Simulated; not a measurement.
Input:

Input:
```yaml
crystal:
  lattice:
    - [4.0075530801, 0.0, 0.0]
    - [0.0, 4.0075530801, 0.0]
    - [0.0, 0.0, 3.6563004567]
  atoms:
    - { symbol: La, position: [0.5, 0.5, 0.5] }
    - { symbol: Ti, position: [0.0, 0.0, 0.0] }
    - { symbol: O, position: [0.5, 0.0, 0.0] }
    - { symbol: O, position: [0.0, 0.5, 0.0] }
    - { symbol: H, position: [0.0, 0.0, 0.5] }
kpoints:
  mp_grid: { grid: [10, 10, 11] }
hamiltonian:
  xc: r2scan
  pseudopotentials: { paw: { folder: ./paw }, kind: paw }
scf:
  occupations: { method: gaussian, width: 0.05 }
relax:
  f_tol: 0.002
  max_steps: 60
  cell: { stress_tol: 0.03 }
output: { eigenvalues: true }
```

Output (shortened):

```
Pseudopotential: La, paw, valence charge 11
Pseudopotential: Ti, paw, valence charge 12
Pseudopotential: O, paw, valence charge 6
Pseudopotential: H, paw, valence charge 1
Functional definition: r2SCAN
Crystal: 5 atoms, lattice volume = 58.722 Å³
Basis set: ecut = 500 eV, 1509 PW (Γ), exchange–correlation on 120×120×108 points (64 copies of the dense FFT grid, shifted against one another)
Bands: 23, of which v1, the nominal top of the filled ones, is band 18 counted from 1 (17 counted from 0)
Symmetry: 16 space group operations
Space group: P4/mmm (ITA 123), of the structure as read, at distance tolerance 3.9e-5 Å
k-points: 126 of 1100
SCF iter   1: F=—  HF=-9929.674008 eV  |F-HF|=—  |Δ(HF+E_count)|=         —  Δρ=8.91e-2  dr2=4.46e0  dr2_τ=6.02e-2  ethr=3.10e-3  ⟨swp⟩=4.9  Hψ=11407  notcnv=0
preconditioner: auto → Kerker (q_TF=auto, 2.515 Å⁻¹)
SCF iter   2: F=—  HF=-9929.399874 eV  |F-HF|=—  |Δ(HF+E_count)|=   2.74e-1  Δρ=3.97e-2  dr2=9.66e-1  dr2_τ=1.07e-1  ethr=3.10e-3  ⟨swp⟩=3.1  Hψ=6556  notcnv=0  defer=91
SCF iter   3: F=—  HF=-9929.374918 eV  |F-HF|=—  |Δ(HF+E_count)|=   2.50e-2  Δρ=2.15e-2  dr2=4.23e-1  dr2_τ=8.51e-3  ethr=2.68e-3  ⟨swp⟩=2.3  Hψ=5174  notcnv=0  defer=90
SCF iter   4: F=—  HF=-9929.338306 eV  |F-HF|=—  |Δ(HF+E_count)|=   3.66e-2  Δρ=1.38e-2  dr2=1.43e-1  dr2_τ=1.38e-2  ethr=1.18e-3  ⟨swp⟩=4.0  Hψ=5706  notcnv=0  defer=92
SCF iter   5: F=—  HF=-9929.326632 eV  |F-HF|=—  |Δ(HF+E_count)|=   1.17e-2  Δρ=5.16e-3  dr2=1.37e-2  dr2_τ=6.32e-4  ethr=3.96e-4  ⟨swp⟩=3.3  Hψ=5290  notcnv=0  defer=92
SCF iter   6: F=—  HF=-9929.330349 eV  |F-HF|=—  |Δ(HF+E_count)|=   3.72e-3  Δρ=2.14e-3  dr2=2.97e-3  dr2_τ=2.05e-4  ethr=3.80e-5  ⟨swp⟩=2.1  Hψ=4999  notcnv=0  defer=92
SCF iter   7: F=—  HF=-9929.330285 eV  |F-HF|=—  |Δ(HF+E_count)|=   6.44e-5  Δρ=4.72e-4  dr2=1.43e-4  dr2_τ=3.16e-6  ethr=8.25e-6  ⟨swp⟩=2.0  Hψ=3739  notcnv=0  defer=91
SCF iter   8: F=—  HF=-9929.330294 eV  |F-HF|=—  |Δ(HF+E_count)|=   8.56e-6  Δρ=1.03e-4  dr2=9.76e-6  dr2_τ=3.49e-7  ethr=3.98e-7  ⟨swp⟩=2.6  Hψ=4706  notcnv=0  defer=91
SCF iter  11: F=-9929.330295 eV  HF=-9929.330295 eV  |F-HF|=2.78e-10  |Δ(HF+E_count)|=   1.46e-8  Δρ=1.79e-6  dr2=1.71e-9  dr2_τ=1.05e-10  ethr=2.78e-10  ⟨swp⟩=9.6  Hψ=14710  notcnv=0
SCF 1 converged in 11 iterations: F = -9929.330295 eV  dr2 = 1.71e-9
relax step   1: F+E_penalty+E_count = -9929.33029503 eV  Δ(F+E_penalty+E_count) = +0.000e0 eV  max|allowed force component| = 0.0 eV/Å  Δτ_max = 0.0000 Å  P = +0.055 GPa  Ω = 58.722 Å³  (11 SCF iters, dr2 threshold 1.00e-7 eV, accepted)
Crystal: 5 atoms, lattice volume = 58.842 Å³
iter 1 solved again at ethr=6.36e-7 eV; its pass at ethr=3.10e-3 eV (dr2=2.29e-4 eV) is discarded
SCF iter   1: F=—  HF=-9929.330196 eV  |F-HF|=—  |Δ(HF+E_count)|=         —  Δρ=5.48e-4  dr2=2.15e-4  dr2_τ=1.66e-4  ethr=6.36e-7  ⟨swp⟩=2.1  Hψ=20705  notcnv=0
preconditioner: auto → Kerker (q_TF=auto, 2.514 Å⁻¹)
SCF iter   2: F=—  HF=-9929.330415 eV  |F-HF|=—  |Δ(HF+E_count)|=   2.19e-4  Δρ=2.94e-4  dr2=5.04e-5  dr2_τ=3.39e-6  ethr=5.97e-7  ⟨swp⟩=2.0  Hψ=4780  notcnv=0
SCF iter   3: F=—  HF=-9929.330411 eV  |F-HF|=—  |Δ(HF+E_count)|=   4.00e-6  Δρ=1.79e-4  dr2=2.35e-5  dr2_τ=7.65e-7  ethr=1.40e-7  ⟨swp⟩=2.0  Hψ=3257  notcnv=0
SCF iter   4: F=—  HF=-9929.330409 eV  |F-HF|=—  |Δ(HF+E_count)|=   2.32e-6  Δρ=6.57e-5  dr2=2.66e-6  dr2_τ=2.90e-7  ethr=6.54e-8  ⟨swp⟩=2.0  Hψ=3846  notcnv=0
SCF iter   5: F=—  HF=-9929.330409 eV  |F-HF|=—  |Δ(HF+E_count)|=   7.18e-8  Δρ=2.83e-5  dr2=5.43e-7  dr2_τ=3.21e-8  ethr=7.40e-9  ⟨swp⟩=2.0  Hψ=4043  notcnv=0
SCF iter   6: F=-9929.330409 eV  HF=-9929.330409 eV  |F-HF|=3.18e-8  |Δ(HF+E_count)|=   2.90e-8  Δρ=8.49e-6  dr2=8.68e-8  dr2_τ=3.01e-9  ethr=1.17e-9  ⟨swp⟩=6.0  Hψ=12871  notcnv=0
SCF 2 converged in 6 iterations: F = -9929.330409 eV  dr2 = 8.68e-8
relax step   2: F+E_penalty+E_count = -9929.33040873 eV  Δ(F+E_penalty+E_count) = -1.137e-4 eV  max|allowed force component| = 0.0 eV/Å  Δτ_max = 0.0000 Å  P = -0.175 GPa  Ω = 58.842 Å³  energy of the carried Pulay correction = -6.612e-5 eV  (6 SCF iters, dr2 …
Crystal: 5 atoms, lattice volume = 58.706 Å³
iter 1 solved again at ethr=3.38e-7 eV; its pass at ethr=3.10e-3 eV (dr2=1.22e-4 eV) is discarded
SCF iter   1: F=—  HF=-9929.330252 eV  |F-HF|=—  |Δ(HF+E_count)|=         —  Δρ=3.12e-4  dr2=1.00e-4  dr2_τ=1.50e-4  ethr=3.38e-7  ⟨swp⟩=2.0  Hψ=20553  notcnv=0
preconditioner: auto → Kerker (q_TF=auto, 2.515 Å⁻¹)
SCF iter   2: F=—  HF=-9929.330431 eV  |F-HF|=—  |Δ(HF+E_count)|=   1.79e-4  Δρ=2.02e-4  dr2=2.38e-5  dr2_τ=2.47e-6  ethr=2.79e-7  ⟨swp⟩=2.4  Hψ=4892  notcnv=0
SCF iter   3: F=—  HF=-9929.330429 eV  |F-HF|=—  |Δ(HF+E_count)|=   1.61e-6  Δρ=9.42e-5  dr2=9.09e-6  dr2_τ=3.09e-7  ethr=6.62e-8  ⟨swp⟩=2.1  Hψ=3831  notcnv=0
SCF iter   4: F=—  HF=-9929.330428 eV  |F-HF|=—  |Δ(HF+E_count)|=   7.11e-7  Δρ=4.89e-5  dr2=2.81e-6  dr2_τ=2.90e-8  ethr=2.52e-8  ⟨swp⟩=1.1  Hψ=2912  notcnv=0
SCF iter   5: F=—  HF=-9929.330428 eV  |F-HF|=—  |Δ(HF+E_count)|=   2.71e-7  Δρ=1.47e-5  dr2=2.82e-7  dr2_τ=2.98e-9  ethr=7.80e-9  ⟨swp⟩=2.4  Hψ=4370  notcnv=0
SCF iter   6: F=-9929.330428 eV  HF=-9929.330428 eV  |F-HF|=4.70e-8  |Δ(HF+E_count)|=   9.04e-9  Δρ=1.16e-5  dr2=6.28e-8  dr2_τ=6.31e-9  ethr=2.92e-10  ⟨swp⟩=6.5  Hψ=13186  notcnv=0
SCF 3 converged in 6 iterations: F = -9929.330428 eV  dr2 = 6.28e-8
relax step   3: F+E_penalty+E_count = -9929.33042813 eV  Δ(F+E_penalty+E_count) = -1.940e-5 eV  max|allowed force component| = 0.0 eV/Å  Δτ_max = 0.0000 Å  P = +0.244 GPa  Ω = 58.706 Å³  energy of the carried Pulay correction = +6.408e-6 eV  (6 SCF iters, dr2 …
Crystal: 5 atoms, lattice volume = 58.781 Å³
iter 1 solved again at ethr=1.69e-7 eV; its pass at ethr=3.10e-3 eV (dr2=6.09e-5 eV) is discarded
SCF iter   1: F=—  HF=-9929.330418 eV  |F-HF|=—  |Δ(HF+E_count)|=         —  Δρ=2.24e-4  dr2=5.07e-5  dr2_τ=5.62e-5  ethr=1.69e-7  ⟨swp⟩=2.0  Hψ=20414  notcnv=0
preconditioner: auto → Kerker (q_TF=auto, 2.514 Å⁻¹)
SCF iter   2: F=—  HF=-9929.330481 eV  |F-HF|=—  |Δ(HF+E_count)|=   6.25e-5  Δρ=1.39e-4  dr2=1.13e-5  dr2_τ=1.26e-6  ethr=1.41e-7  ⟨swp⟩=2.5  Hψ=4716  notcnv=0
SCF iter   3: F=—  HF=-9929.330477 eV  |F-HF|=—  |Δ(HF+E_count)|=   3.45e-6  Δρ=6.58e-5  dr2=4.06e-6  dr2_τ=1.31e-7  ethr=3.15e-8  ⟨swp⟩=2.1  Hψ=3740  notcnv=0
SCF iter   4: F=—  HF=-9929.330478 eV  |F-HF|=—  |Δ(HF+E_count)|=   2.69e-7  Δρ=3.42e-5  dr2=1.25e-6  dr2_τ=1.37e-8  ethr=1.13e-8  ⟨swp⟩=1.1  Hψ=2913  notcnv=0
SCF iter   5: F=—  HF=-9929.330477 eV  |F-HF|=—  |Δ(HF+E_count)|=   7.69e-7  Δρ=1.01e-5  dr2=1.26e-7  dr2_τ=1.63e-9  ethr=3.49e-9  ⟨swp⟩=2.3  Hψ=4515  notcnv=0
SCF iter   6: F=—  HF=-9929.330477 eV  |F-HF|=—  |Δ(HF+E_count)|=   4.49e-9  Δρ=7.56e-6  dr2=2.46e-8  dr2_τ=2.90e-9  ethr=3.50e-10  ⟨swp⟩=2.6  Hψ=4692  notcnv=0
SCF iter   7: F=—  HF=-9929.330477 eV  |F-HF|=—  |Δ(HF+E_count)|=   3.99e-9  Δρ=1.17e-6  dr2=1.14e-9  dr2_τ=5.01e-11  ethr=6.83e-11  ⟨swp⟩=2.0  Hψ=4537  notcnv=0
SCF iter   8: F=—  HF=-9929.330477 eV  |F-HF|=—  |Δ(HF+E_count)|=  1.98e-10  Δρ=3.98e-7  dr2=1.37e-10  dr2_τ=3.84e-12  ethr=3.17e-12  ⟨swp⟩=2.3  Hψ=4439  notcnv=0
SCF iter   9: F=-9929.330477 eV  HF=-9929.330477 eV  |F-HF|=1.82e-12  |Δ(HF+E_count)|=  1.46e-11  Δρ=9.28e-8  dr2=4.37e-12  dr2_τ=2.06e-13  ethr=1.00e-12  ⟨swp⟩=5.2  Hψ=14098  notcnv=0
SCF 4 converged in 9 iterations: F = -9929.330477 eV  dr2 = 4.37e-12
relax step   4: F+E_penalty+E_count = -9929.33047678 eV  Δ(F+E_penalty+E_count) = -6.806e-5 eV  max|allowed force component| = 0.0 eV/Å  Δτ_max = 0.0000 Å  P =  0.000 GPa  Ω = 58.781 Å³  energy of the carried Pulay correction = -3.349e-5 eV  (9 SCF iters, accepted)
Crystal: 5 atoms, lattice volume = 58.781 Å³
iter 1 solved again at ethr=4.93e-8 eV; its pass at ethr=3.10e-3 eV (dr2=1.78e-5 eV) is discarded
SCF iter   1: F=—  HF=-9929.330509 eV  |F-HF|=—  |Δ(HF+E_count)|=         —  Δρ=1.64e-5  dr2=6.19e-9  dr2_τ=1.68e-8  ethr=4.93e-8  ⟨swp⟩=4.0  Hψ=20965  notcnv=0
preconditioner: auto → Kerker (q_TF=auto, 2.514 Å⁻¹)
SCF iter   2: F=—  HF=-9929.330509 eV  |F-HF|=—  |Δ(HF+E_count)|=   4.84e-8  Δρ=8.36e-6  dr2=1.74e-9  dr2_τ=1.75e-8  ethr=1.72e-11  ⟨swp⟩=2.9  Hψ=5902  notcnv=0
SCF iter   3: F=—  HF=-9929.330509 eV  |F-HF|=—  |Δ(HF+E_count)|=   2.03e-7  Δρ=2.32e-6  dr2=1.18e-9  dr2_τ=1.03e-9  ethr=4.83e-12  ⟨swp⟩=2.0  Hψ=4800  notcnv=0
SCF iter   4: F=—  HF=-9929.330509 eV  |F-HF|=—  |Δ(HF+E_count)|=   1.12e-8  Δρ=2.40e-7  dr2=4.02e-11  dr2_τ=5.03e-12  ethr=3.29e-12  ⟨swp⟩=2.1  Hψ=3868  notcnv=0
SCF iter   5: F=-9929.330509 eV  HF=-9929.330509 eV  |F-HF|=1.82e-12  |Δ(HF+E_count)|=  1.09e-11  Δρ=1.19e-7  dr2=6.63e-12  dr2_τ=1.16e-12  ethr=1.00e-12  ⟨swp⟩=7.3  Hψ=14027  notcnv=0
SCF 5 converged in 5 iterations: F = -9929.330509 eV  dr2 = 6.63e-12
relax step   5: F+E_penalty+E_count = -9929.33050933 eV  Δ(F+E_penalty+E_count) = -3.255e-5 eV  max|allowed force component| = 0.0 eV/Å  Δτ_max = 0.0000 Å  P = -0.001 GPa  Ω = 58.781 Å³  stress off target by 1.23e-3 GPa  SCF on the basis re-selected at this …
basis re-selected at this cell: Δ(F+E_penalty+E_count) = -3.255e-5 eV, ΔP =  0.000 GPa vs the last step
the relaxation is at rest under the 16 symmetry operations that the run kept from its start: a minimum is not shown …
SCF converged after 5 iterations
Stability not checked: this state was not tested for a lower state beside it, because too few of the mixer's solves of this state at the end of the SCF gave a …
Free energy (F): -9929.330509 eV
Harris-Foulkes:  -9929.330509 eV  (|F-HF|=1.82e-12)
Internal energy: -9929.326417 eV  (E = F + TS)
E sigma→0 (E₀):  -9929.328463 eV
Entropy (-TS):   -0.004092 eV (-0.818 meV/atom)
Fermi energy:    14.811498 eV
--- Per-component energies (eV) ---
  E_band       = -156.708421
  E_kinetic    = 824.048975
  E_local      = -1854.981271  (includes V_loc(G=0)·N_el)
  E_nonlocal   = 252.039700
  E_hartree    = 736.467785
  E_xc         = -401.191422
  E_vxc        = -538.938402  (∫ρ·V_xc dr)
  E_paw        = -6820.437888  (= ΣΔE_a)
  E_vpaw       = -343.556741  (= ΣTr[D̂ρ^β])
  E_aug_tail   = 0.000387  (compensation charges beyond the density's cutoff)
  E_vtau       = 31.743349  (kinetic-family band-sum trace: ∫τ·v_τ [+ j·A + Jᵃ·Aᵃ] dr)
  E_ewald      = -2665.023568
  E_core_change = -0.249116  (= ΣΔE_core)
  E_smearing   = -0.004092  (= −TS)
  E_closure    = 0.000000  (closes the sum)
  Σ components = -9929.330509   (vs F -9929.330509, Δ=0.00e0)
  [band-id]    e_kinetic+e_local+e_nonlocal+2·e_hartree+e_vxc+e_vpaw+e_augmentation_tail+e_vtau = -156.708434   (vs E_band -156.708421, Δ=-1.32e-5)
--- Forces (eV/Å), atoms counted from 1 ---
  atom   1  La     0.00000000     0.00000000     0.00000000
  atom   2  Ti     0.00000000     0.00000000     0.00000000
  atom   3  O      0.00000000     0.00000000     0.00000000
  atom   4  O      0.00000000     0.00000000     0.00000000
  atom   5  H      0.00000000     0.00000000     0.00000000
  max |Σ_I F_I| component: 0.0 eV/Å
--- Stress (GPa, compression-positive) ---
       -0.000289       0.000000       0.000000
        0.000000      -0.000289       0.000000
        0.000000       0.000000      -0.001228
  P = ⅓ Tr σ = -0.0006 GPa (-0.006 kbar)
--- Band table (eV; the first three rows and the last of 126) ---
  k-point 0: bands = ["-45.2903", "-20.6579", "-20.6579", "-20.4323", "-20.2292", "-7.1475", "-6.6852", "-3.4210", "-3.4210", "-3.2855", "7.0779", "8.4602", "8.4602", "9.2020", "9.2445", "9.9185", "9.9185", "14.1144", "14.6599", "14.6659", "14.6659", "15.5392", "16.3095"]
  k-point 1: bands = ["-45.2900", "-20.6576", "-20.6576", "-20.4463", "-20.2112", "-7.2190", "-6.6793", "-3.4067", "-3.4067", "-3.2405", "7.0793", "8.3798", "8.3798", "9.1257", "9.2527", "9.8981", "9.8981", "14.1421", "14.6430", "14.6430", "14.8615", "15.7021", "16.3238"]
  k-point 2: bands = ["-45.2893", "-20.6566", "-20.6566", "-20.4775", "-20.1691", "-7.4035", "-6.6634", "-3.3680", "-3.3680", "-3.1257", "7.0384", "8.1596", "8.1596", "8.8328", "9.4747", "9.8641", "9.8641", "14.2182", "14.5502", "14.5502", "15.3646", "16.0568", "16.3672"]
  k-point 125: bands = ["-45.2848", "-20.7348", "-20.7348", "-20.4944", "-20.0408", "-6.4107", "-6.4107", "-4.2202", "-3.7182", "-3.7182", "6.6669", "7.4271", "8.0485", "8.5288", "8.7388", "8.7388", "10.1343", "15.7025", "15.7025", "15.7046", "16.0413", "16.2766", "16.2766"]
--- Relaxed structure (4 steps of the walk, 3 accepted, 1 SCFs on fresh bases) ---
  F+E_penalty+E_count = -9929.33050933 eV   max|allowed force component| = 0.0 eV/Å   (the final SCF, on the basis selected at the relaxed cell)
  cell:  # Å, volume = 58.7812 Å³
    - [4.004682464735349, 0.0, 0.0]
    - [0.0, 4.004682464735349, 0.0]
    - [0.0, 0.0, 3.6652360453688266]
  atoms:
    - { symbol: La, position: [0.5, 0.5, 0.5000000000000001] }
    - { symbol: Ti, position: [0.0, 0.0, 0.0] }
    - { symbol: O, position: [0.5, 0.0, -8.552847072295026e-50] }
    - { symbol: O, position: [0.0, 0.5, 1.0691058840368783e-50] }
    - { symbol: H, position: [0.0, 0.0, 0.5000000000000001] }
```

Cost: around 2.4 core-minutes (rough) on shared cores.

The start of the workflow was typed in or built on a structure type; neither database checked (COD, Materials Project) lists it. Its standing as an ambient phase is unchecked. Symmetry was held in the r²SCAN relaxation; its stability against distortions is not shown here. The run is not spin-polarised. Spin–orbit coupling is left out wherever it is not named.

Potentials: the earlier of the program's two PAW sets. The files were generated under PBE; for other functionals the program regenerates the frozen cores, and for LDA and PBEsol the local potential too.

The program is a plane-wave DFT code.
